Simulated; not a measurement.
Input and command of a calculation (plane waves; scalar-relativistic PAW potentials unless the input names others):

```yaml
crystal:
  lattice:
    - [2.8274428271, 0.0, 0.0]
    - [0.0, 2.8274428271, 0.0]
    - [0.0, 0.0, 24.7512216091]
  atoms:
    - { symbol: Rh, position: [0.5, 0.5, 0.343417393] }
    - { symbol: Nb, position: [0.0, 0.0, 0.4208711002] }
    - { symbol: Rh, position: [0.5, 0.5, 0.4987930224] }
    - { symbol: Nb, position: [0.0, 0.0, 0.5735961763] }
    - { symbol: B, position: [0.3333333333, 0.3333333333, 0.6614207943] }
basis:
  ecutwfc: 420
kpoints:
  mp_grid: { grid: [10, 10, 1] }
hamiltonian:
  xc: pbesol
scf:
  occupations: { method: tetrahedron_uncorrected }
output:
  forces: true
  eigenvalues: true
  stress: true
efield:
  axis: 3
  dipole_correction: true
  ramp_width: 0.04
```

```bash
dft run input.yaml --threads 1 --pin off --max-ram 3072MiB --backend cpu --events-out ev --progress --plain --runs-dir out
```

Abridged log:
```
Basis set: ecut = 420 eV, 3911 PW (Γ), exchange–correlation on 40×40×360 points (8 copies of the dense FFT grid, shifted against one another)
Bands: 38, of which v1, the nominal top of the filled ones, is band 32 counted from 1 (31 counted from 0)
Symmetry: 2 space group operations
k-points: 31 of 100 (time reversal used)
SCF iter   1: F=—  HF=-21817.310007 eV  |F-HF|=—  |Δ(HF+E_count)|=         —  Δρ=1.06e-2  dr2=4.43e0  ethr=1.77e-3  p=-0.088 e·Å  D=-8.04e-2 V/Å  ΔV_dip=1.99 eV  dr2_dipole=2.31e0  V_vac-E_F(+/−)=6.48/4.49 eV  ⟨swp⟩=9.1  Hψ=5945  notcnv=0
efield: sawtooth ramp at fractional position 0.9824 (placed from the atoms, in the widest stretch of the axis that holds none; the zero of the levels goes with the place), width 0.0400; the density the first Hamiltonian is built on has a dipole p = -0.088 e·Å; the dipole correction subtracts the counter field D = -8.04e-2 V/Å, which shifts the + side's vacuum level by +1.99 eV against the − side's; the planar-averaged density in the ramp window peaks in size at 1.1e-5 e/Å³
SCF iter   2: F=—  HF=-21817.246978 eV  |F-HF|=—  |Δ(HF+E_count)|=   6.30e-2  Δρ=9.94e-3  dr2=9.91e-1  ethr=1.77e-3  p=-0.088 e·Å  D=-8.03e-2 V/Å  ΔV_dip=1.99 eV  dr2_dipole=9.91e-2  V_vac-E_F(+/−)=6.45/4.46 eV  ⟨swp⟩=1.1  Hψ=1434  notcnv=0  defer=4  κ⁻¹=1.0e0(r=1)
SCF iter   3: F=—  HF=-21820.488535 eV  |F-HF|=—  |Δ(HF+E_count)|=    3.24e0  Δρ=6.82e-2  dr2=1.01e2  ethr=1.57e-3  p=-0.013 e·Å  D=-1.15e-2 V/Å  ΔV_dip=0.28 eV  dr2_dipole=2.77e0  V_vac-E_F(+/−)=3.85/3.56 eV  ⟨swp⟩=4.4  Hψ=3397  notcnv=0  defer=42  κ⁻¹=8.8e-2(r=2)
SCF iter   4: F=—  HF=-21817.236615 eV  |F-HF|=—  |Δ(HF+E_count)|=    3.25e0  Δρ=6.33e-3  dr2=2.21e-1  ethr=1.57e-3  p=-0.044 e·Å  D=-3.99e-2 V/Å  ΔV_dip=0.99 eV  dr2_dipole=2.44e-3  V_vac-E_F(+/−)=5.87/4.88 eV  ⟨swp⟩=3.8  Hψ=2176  notcnv=0  defer=38  κ⁻¹=7.8e-4(r=3)
SCF iter   5: F=—  HF=-21817.221857 eV  |F-HF|=—  |Δ(HF+E_count)|=   1.48e-2  Δρ=3.12e-3  dr2=1.70e-1  ethr=3.51e-4  p=-0.056 e·Å  D=-5.09e-2 V/Å  ΔV_dip=1.26 eV  dr2_dipole=1.69e-2  V_vac-E_F(+/−)=5.99/4.74 eV  ⟨swp⟩=2.3  Hψ=1825  notcnv=0  defer=45  κ⁻¹=1.7e-4(r=4)
SCF iter   6: F=—  HF=-21817.216213 eV  |F-HF|=—  |Δ(HF+E_count)|=   5.64e-3  Δρ=2.08e-3  dr2=5.92e-2  ethr=2.70e-4  p=-0.056 e·Å  D=-5.10e-2 V/Å  ΔV_dip=1.26 eV  dr2_dipole=5.63e-3  V_vac-E_F(+/−)=5.89/4.63 eV  ⟨swp⟩=2.2  Hψ=1650  notcnv=0  defer=45  κ⁻¹=4.4e-5(r=5)
SCF iter   7: F=—  HF=-21817.214345 eV  |F-HF|=—  |Δ(HF+E_count)|=   1.87e-3  Δρ=1.37e-3  dr2=1.89e-2  ethr=9.40e-5  p=-0.059 e·Å  D=-5.39e-2 V/Å  ΔV_dip=1.33 eV  dr2_dipole=9.31e-3  V_vac-E_F(+/−)=5.88/4.55 eV  ⟨swp⟩=2.5  Hψ=1636  notcnv=0  defer=45  κ⁻¹=7.4e-6(r=6)
SCF iter   8: F=—  HF=-21817.213531 eV  |F-HF|=—  |Δ(HF+E_count)|=   8.14e-4  Δρ=3.58e-4  dr2=1.15e-3  ethr=3.01e-5  p=-0.054 e·Å  D=-4.93e-2 V/Å  ΔV_dip=1.22 eV  dr2_dipole=5.49e-4  V_vac-E_F(+/−)=5.81/4.59 eV  ⟨swp⟩=2.1  Hψ=1646  notcnv=0  defer=45  κ⁻¹=1.3e-6(r=7)
SCF iter   9: F=—  HF=-21817.213521 eV  |F-HF|=—  |Δ(HF+E_count)|=   9.65e-6  Δρ=9.93e-5  dr2=6.53e-5  ethr=1.83e-6  p=-0.053 e·Å  D=-4.87e-2 V/Å  ΔV_dip=1.21 eV  dr2_dipole=2.93e-5  V_vac-E_F(+/−)=5.78/4.57 eV  ⟨swp⟩=2.3  Hψ=1602  notcnv=0  defer=45  κ⁻¹=2.6e-7(r=8)
SCF iter  10: F=—  HF=-21817.213334 eV  |F-HF|=—  |Δ(HF+E_count)|=   1.87e-4  Δρ=3.44e-5  dr2=2.94e-6  ethr=1.04e-7  p=-0.053 e·Å  D=-4.85e-2 V/Å  ΔV_dip=1.20 eV  dr2_dipole=4.36e-7  V_vac-E_F(+/−)=5.78/4.58 eV  ⟨swp⟩=2.2  Hψ=1703  notcnv=0  defer=45  κ⁻¹=2.1e-8(r=8)
SCF iter  11: F=—  HF=-21817.213335 eV  |F-HF|=—  |Δ(HF+E_count)|=   6.60e-7  Δρ=1.19e-5  dr2=3.09e-7  ethr=4.66e-9  p=-0.053 e·Å  D=-4.85e-2 V/Å  ΔV_dip=1.20 eV  dr2_dipole=2.02e-9  V_vac-E_F(+/−)=5.77/4.57 eV  ⟨swp⟩=2.9  Hψ=1996  notcnv=0  defer=45  κ⁻¹=5.4e-9(r=8)
SCF iter  12: F=—  HF=-21817.213335 eV  |F-HF|=—  |Δ(HF+E_count)|=   1.17e-7  Δρ=4.25e-6  dr2=2.05e-7  ethr=1.59e-10  p=-0.053 e·Å  D=-4.85e-2 V/Å  ΔV_dip=1.20 eV  dr2_dipole=8.90e-8  V_vac-E_F(+/−)=5.77/4.57 eV  ⟨swp⟩=9.9  Hψ=5012  notcnv=0  κ⁻¹=1.9e-7(r=8)
SCF iter  13: F=—  HF=-21817.213335 eV  |F-HF|=—  |Δ(HF+E_count)|=   7.97e-9  Δρ=3.07e-6  dr2=1.15e-7  ethr=3.25e-10  p=-0.053 e·Å  D=-4.85e-2 V/Å  ΔV_dip=1.20 eV  dr2_dipole=3.10e-8  V_vac-E_F(+/−)=5.77/4.57 eV  ⟨swp⟩=2.6  Hψ=1315  notcnv=0  defer=45  κ⁻¹=4.5e-8(r=8)
SCF iter  14: F=-21817.213335 eV  HF=-21817.213335 eV  |F-HF|=4.76e-9  |Δ(HF+E_count)|=  4.18e-10  Δρ=6.15e-7  dr2=3.91e-9  ethr=1.59e-10  p=-0.053 e·Å  D=-4.85e-2 V/Å  ΔV_dip=1.20 eV  dr2_dipole=1.20e-9  V_vac-E_F(+/−)=5.77/4.57 eV  ⟨swp⟩=4.0  Hψ=3413  notcnv=0
SCF 1 converged in 14 iterations: F = -21817.213335 eV  dr2 = 3.91e-9
SCF converged after 14 iterations
Stability not checked: this state was not tested for a lower state beside it, because the mixer in use, unlike msr1, does not test its closes by its own steps (another_mixer; see scf.mixing.algorithm and scf.lower_state_search)
Free energy (F): -21817.213335 eV
Harris-Foulkes:  -21817.213335 eV  (|F-HF|=4.76e-9)
Internal energy: -21817.213244 eV  (E = F + TS)
E sigma→0 (E₀):  -21817.213335 eV
Entropy (-TS):   -0.000090 eV (-0.018 meV/atom)
Fermi energy:    3.439517 eV
Dipole field:    D = -0.048429 V/Å  (p = -0.052957 e·Å, saw-weighted, corrected)
Work function:   Φ+ = 5.7739 eV   Φ− = 4.5752 eV
Levels:          The Fermi level and band energies are counted from a zero that moves with the ramp; work functions are not
--- Forces (eV/Å), atoms counted from 1 ---
  atom   1  Rh     0.00272104     0.00272104     0.90558684
  atom   2  Nb     0.03354247     0.03354247    -0.87802102
  atom   3  Rh    -0.05003426    -0.05003426    -0.08318364
  atom   4  Nb    -0.08308402    -0.08308402     2.24055513
  atom   5  B      0.09685521     0.09685521    -2.18496664
--- Stress (GPa, compression-positive) ---
       -4.974968       0.142710       0.130260
        0.142710      -4.974968       0.130260
        0.130260       0.130260      -5.211103
  P = ⅓ Tr σ = -5.0537 GPa (-50.537 kbar)
```

Apart from outputs and empty bands, the input differs from a reference run on usual settings in scf.occupations.width: 0.1 → not typed; scf.occupations.method: "gaussian" → "tetrahedron_uncorrected". The reference, at the same geometry (not necessarily relaxed), gave pressure -5.14 GPa (averaged over a cell that holds vacuum), largest force 2.276 eV/Å, no gap on the mesh. This run converged in 14 SCF iterations (reference: 10) with an energy at zero smearing 14.84 meV/atom above the reference's, pressure -5.05 GPa (averaged over a cell that holds vacuum), largest force 2.244 eV/Å, no gap on the mesh.

Time and hardware: 3 timed runs behind this (inputs of 2 to 5 atoms) took 25 to 46 s of wall time each, on one thread of Arm Neoverse V1 (where recorded). Among them: PBEsol single point (5 atoms), 25 s; PBEsol cell relaxation (2 atoms), 46 s. The times give a sense of scale, and aren't a controlled comparison. Some hosts were shared with other jobs. The program was a development build.
